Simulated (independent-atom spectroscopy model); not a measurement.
**Data sheet for Ba₂ZrS₄ from an independent-atom model**

Density 4.152 g/cm³ (from a DFT-relaxed cell); formula mass 494 g/mol; mass fractions Ba 55.6 %, Zr 18.5 %, S 26.0 %.

**Ion backscattering.** Simulated ion backscattering from a thin film (Rutherford cross sections with L'Ecuyer screening, mean atomic weights, no energy loss or resonances); ideal resolution, and atoms about as light as the ion give no peak.

Conditions: 1 MeV ⁴He ions, scattering angle 150°.

```tsv
energy (keV)	assignment	relative intensity	kinematic factor	cross section (b/sr)
626	S	16.2	0.6259	1.48
849	Zr	25.7	0.8489	9.36
897	Ba	100.0	0.8969	18.2
```

**Neutron scattering length density.** Calculated from tabulated bound coherent scattering lengths (real part) and cross sections, with absorption scaled as 1/v; nuclear scattering only.

Wavelength 1.798 Å.

| Quantity | Value |
| --- | --- |
| Scattering length density | 1.45 × 10⁻⁶ Å⁻² |
| Critical q | 0.00854 Å⁻¹ |
| Absorption coefficient | 0.0228 cm⁻¹ |
| Incoherent coefficient | 0.00176 cm⁻¹ |
| N × coherent cross section (no crystal structure) | 0.0859 cm⁻¹ |
| 1/e length, absorption and incoherent | 407 mm |
| X-ray scattering length density at Cu Kα (rₑNΣf₁, Henke) | 30.7 × 10⁻⁶ Å⁻² |
